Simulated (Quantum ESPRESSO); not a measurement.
Cs(BH)3, space group I4/mmm (No. 139):

```
CELL_PARAMETERS angstrom
      0.00000     4.81613     4.96208
      4.81613     0.00000     4.96208
      4.81613     4.81613     0.00000
ATOMIC_POSITIONS crystal
  Cs 0.25000 0.25000 0.25000
  Cs 0.75000 0.75000 0.75000
  B  0.87288 0.12712 0.87288
  B  0.12712 0.87288 0.12712
  B  0.87288 0.12712 0.12712
  B  0.12712 0.87288 0.87288
  B  0.87684 0.87684 0.12316
  B  0.12316 0.12316 0.87684
  H  0.75485 0.75485 0.24515
  H  0.24515 0.24515 0.75485
  H  0.25271 0.74729 0.74729
  H  0.74729 0.25271 0.25271
  H  0.74729 0.25271 0.74729
  H  0.25271 0.74729 0.25271
```
The cell was made here from a computed Materials Project entry: strained by +2 % along the cube axis and by -1 % across it, atoms relaxed (PBE without dispersion, pw.x of a modified build of Quantum ESPRESSO, symmetry kept). The parent is Cs(BH)3 in Fm-3m; whether this form has been observed was not checked. Stability against distortions was not tested.

```
site  Wyckoff letter  site symmetry
----  --------------  -------------
Cs                 d           -4m2
B1                 h            m2m
B2                 e            4mm
H1                 e            4mm
H2                 h            m2m
```

Cores are frozen. Against all-electron runs on small test molecules, this scheme's |Vzz| missed by +19 % on B, −3 to +1 % on H. Cs had no test against all-electron runs. Spin–orbit coupling is left out, a limit on Cs.

Task: Where does symmetry force the field gradient to vanish or to be axial, and what does PBE PAW (JTH datasets; density from pw.x of Quantum ESPRESSO, gradients reconstructed from it by a script) give?

Result: 
| site | by symmetry | Vzz (a.u.) | η_Q |
|---|---|---|---|
| Cs | axial, η = 0 (an axis of order 3 or more) | -0.081 | 0.00 |
| B1 | η is free | -0.079 | 0.01 |
| B2 | axial, η = 0 (an axis of order 3 or more) | -0.073 | 0.00 |
| H1 | axial, η = 0 (an axis of order 3 or more) | 0.192 | 0.00 |
| H2 | η is free | 0.193 | 0.00 |
